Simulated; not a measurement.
Na2O (anti-fluorite, Fm-3m) under volume change, plane-wave PAW PBEsol, scaled uniformly.

```
V (Å³/atom)  E − E(relaxed) (meV/atom)  P (GPa)  gap on the k-mesh (eV)
-----------  -------------------------  -------  ----------------------
12.773                            20.3     5.61                    2.35
13.194                             8.5     3.43                    2.21
13.615                             2.0     1.57                    2.09
14.036                             0.0     0.00                    1.97
14.457                             1.8    -1.35                    1.86
14.878                             6.9    -2.49                    1.76
15.299                            14.7    -3.47                    1.66
```

Task: What does a third-order Birch–Murnaghan fit give for V₀, B₀ and B′?

Result: V₀ = 14.04 Å³/atom, B₀ = 48.5 GPa, B′ = 4.3.

Task: How does the gap respond to pressure near equilibrium?

Result: dE_g/d ln V ≈ -3.8 eV, so dE_g/dP = −(dE_g/d ln V)/B₀ ≈ 78 meV/GPa (for the gap sampled on this mesh).

Symmetry was held in the PBEsol relaxation; of distortions, only those at the zone centre were tested.

Potentials: the later of the program's two PAW sets.
